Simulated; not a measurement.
Input:

MgAl₃N₃O:
```yaml
crystal:
  lattice:
    - [5.08577, 0.00000, 0.00000]
    - [0.00000, 3.17210, 0.00000]
    - [-0.01004, 0.00000, 5.53081]
  atoms:
    - { symbol: Mg, position: [0.48908, 0.00000, 0.33398] }
    - { symbol: Al, position: [0.01592, 0.50000, 0.15361] }
    - { symbol: O, position: [0.90537, 0.00000, 0.33416] }
    - { symbol: N, position: [0.37033, 0.50000, 0.15067] }
    - { symbol: Al, position: [0.48657, 0.50000, 0.83590] }
    - { symbol: Al, position: [0.00803, 0.00000, 0.67860] }
    - { symbol: N, position: [0.87213, 0.50000, 0.83116] }
    - { symbol: N, position: [0.37257, 0.00000, 0.68191] }
```

This is the PBE-relaxed structure.

**Question.** All from DFT-PBE with PAW potentials, unless another level is named. Estimate the electron effective mass.

**Answer.** 0.28, 0.28, 0.29 mₑ (principal values).

**Question.** And the hole effective mass?

**Answer.** 0.36, 7.6, 22 mₑ (principal values).

**Question.** What about the formation energy from the elements (no fitted shifts)?

**Answer.** -1500 meV/atom.

**Question.** Predict the valence-band maximum.

**Answer.** at Γ.

**Question.** What about the weight of the conduction-edge state by species (Voronoi cells)?

**Answer.** Al 42 %, N 29 %, O 22 %, Mg 7 %.

**Question.** Give the weight of the valence-edge state by species (Voronoi cells).

**Answer.** N 85 %, Mg 7 %, Al 6 %.

Space group Pm. The start of the workflow was typed in or built on a structure type; neither database checked (COD, Materials Project) lists it. Its standing as an ambient phase is unchecked. Symmetry was held in the PBE relaxation; its stability against distortions is not shown here. The references are the lowest solids computed at this level, not always the standard phases (solids in place of the gases).

Potentials: the earlier of the program's two PAW sets.

Edges and masses are those of Kohn–Sham bands, whose gap is no quasiparticle gap.
